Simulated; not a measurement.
Q: KNbO₃ in space group P4mm (No. 99; Nb on 1b, K on 1a, O on 1b, O on 2c) is relaxed with the unnamed program at the HSE06 level (PAW). What lattice parameters of the conventional cell result?

A: a = 3.954 Å, c = 4.150 Å.

Q: Give the free coordinates with the occupied sites.

A: In one choice of origin and axes:

| atom | site | symmetry | x | y | z |
|---|---|---|---|---|---|
| Nb | 1b | 4mm | 0.5000 | 0.5000 | 0.4574 |
| K | 1a | 4mm | 0.0000 | 0.0000 | 0.9391 |
| O | 1b | 4mm | 0.5000 | 0.5000 | 0.8948 |
| O | 2c | 2mm. | 0.0000 | 0.5000 | 0.4074 |

Q: Is it a metal or does it have a gap at this level?

A: A gap of 2.96 eV, indirect.

This is a known high-temperature phase of the composition, computed here at zero pressure and temperature. The cell was relaxed with HSE06 under the symmetry of its start; its stability against distortions is not shown here. The run is not spin-polarised. The hybrid was solved on a coarse mesh, the path and, where they were found, the r²SCAN edge points; its band edges are the extreme levels among these. Scalar-relativistic: spin–orbit coupling is off unless named, which matters more the heavier the elements.

Potentials: the later of the program's two PAW sets.
